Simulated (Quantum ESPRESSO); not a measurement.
Field gradients of Li2ZnCl4 from PBE PAW (JTH datasets; density from pw.x of a modified build of Quantum ESPRESSO, gradients reconstructed from it by a script), 25 Ha, k-mesh 4×4×4 through Γ:

```yaml
crystal:
  lattice:
    - [0.00000, 5.19388, 5.03961]
    - [5.19388, 0.00000, 5.03961]
    - [5.19388, 5.19388, 0.00000]
  atoms:
    - { symbol: Li, position: [0.12500, 0.12500, 0.62500] }
    - { symbol: Li, position: [0.12500, 0.62500, 0.12500] }
    - { symbol: Li, position: [0.12500, 0.12500, 0.12500] }
    - { symbol: Li, position: [0.62500, 0.12500, 0.12500] }
    - { symbol: Zn, position: [0.50000, 0.50000, 0.50000] }
    - { symbol: Zn, position: [0.75000, 0.75000, 0.75000] }
    - { symbol: Cl, position: [0.36346, 0.88250, 0.87702] }
    - { symbol: Cl, position: [0.37298, 0.37298, 0.88654] }
    - { symbol: Cl, position: [0.88250, 0.36346, 0.87702] }
    - { symbol: Cl, position: [0.37298, 0.37298, 0.36750] }
    - { symbol: Cl, position: [0.87702, 0.87702, 0.88250] }
    - { symbol: Cl, position: [0.36750, 0.88654, 0.37298] }
    - { symbol: Cl, position: [0.87702, 0.87702, 0.36346] }
    - { symbol: Cl, position: [0.88654, 0.36750, 0.37298] }
```
The cell was made here from a computed Materials Project entry: strained by -2 % along the cube axis and by +1 % across it, atoms relaxed (PBE without dispersion, pw.x of Quantum ESPRESSO, symmetry kept). The parent is Li2ZnCl4 in Fd-3m; whether this form has been observed was not checked. Stability against distortions was not tested.

Vzz is the sum of three terms, each taken along its main axis: the smooth valence density, the ions (nucleus and frozen core) with the augmentation charges of all other spheres, and the all-electron minus smooth density in the atom's own sphere. The split hangs on the datasets.  Cores are frozen. Against all-electron runs on small test molecules, this scheme's |Vzz| missed by +4 % on Zn, −3 to −9 % on Cl.

```csv
site,smooth valence density,ions and other spheres,own sphere,Vzz (a.u.)
"Zn (atoms 5, 6)",0.017,-0.018,(withheld),(withheld)
"Cl (atoms 7, 8, 9, 10, 11, 12, …)",-0.004,0.095,(withheld),(withheld)
```

Q: What belongs in the gaps?

A: 
- Zn (atoms 5, 6), own sphere: 0.071
- Zn (atoms 5, 6), Vzz (a.u.): 0.071
- Cl (atoms 7, 8, 9, 10, 11, 12, …), own sphere: 1.154
- Cl (atoms 7, 8, 9, 10, 11, 12, …), Vzz (a.u.): 1.245
